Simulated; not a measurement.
Al2Ni3 and its competing phases

Computed with DFT PBE, scalar-relativistic, plane waves, PAW. All cells share a 420 eV cutoff and Γ-centred k meshes spaced at most about 0.3 Å⁻¹ (about 0.25 or finer for metals, 2π included). No spin polarisation.

Formation energies are uncorrected and refer to the elements' standard structures at the same level.

Temperature and zero-point effects are left out.

The competitors are the elements and 7 reference phases of this chemical system (from databases or known types: Al3Ni, Al3Ni2, Al3Ni5, Al4Ni3, AlNi, AlNi2, AlNi3), relaxed at the same level; other known phases may be missing.

The candidate was reached from: random cell.

```xyz
5
Lattice="2.4338 1.4052 3.8779 -2.4338 1.4052 3.8779 0.0000 -2.8103 3.8779" Properties=species:S:1:pos:R:3 pbc="T T T"
Al    0.0000    0.0000    0.0000
Al    0.0000    0.0000    5.8169
Ni    0.0000   -1.4052    1.9390
Ni    1.2169    0.7026    1.9390
Ni   -1.2169    0.7026    1.9390
```

Q: Where does it stand against these competitors?

A: Not stable. Its formation energy is -0.077 eV/atom. The lowest competing mixture at this composition is this:

| phase | space group | source | share of atoms | ΔE_f (eV/atom) |
| --- | --- | --- | --- | --- |
| Al3Ni5 | Cmmm (No. 65) | Materials Project | 0.8000 | -0.562 |
| AlNi | P4/mmm (No. 123) | Materials Project | 0.2000 | -0.653 |

The mixture lies at -0.580 eV/atom, and the candidate lies 0.50 eV/atom above it. The candidate matches no cell in the subsets of the Crystallography Open Database and the Materials Project at hand. The margin is far too high for a likely synthesis. Shaken at random and relaxed again it fell by 0.31 eV/atom, so it probably isn't a firm minimum.
